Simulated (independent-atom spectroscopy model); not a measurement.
Simulated ion backscattering from a thin film (Rutherford cross sections with L'Ecuyer screening, mean atomic weights, no energy loss or resonances); ideal resolution, and atoms about as light as the ion give no peak. Conditions: 1.5 MeV ⁴He ions, scattering angle 170°.

Question: Which composition gives this spectrum?

```
energy (keV)  relative intensity
         849                 8.6
        1294               100.0
        1340                78.6
```

In this model the signal per atom, relative to the largest, is 0.0549 for the peak at 849, 0.636 for the peak at 1294, 1.00 for the peak at 1340.

A. PrSi₂Ag
B. PrSi₂Ag₂
C. PrSiAg
D. Pr₂Si₃Ag₃

Answer: B. Assignments: 849 Si, 1294 Ag, 1340 Pr. Intensity over signal per atom gives Si 8.6/0.0549 ≈ 160, Ag 100.0/0.636 ≈ 160, Pr 78.6/1.00 ≈ 79, in the ratio 2 : 2 : 1.
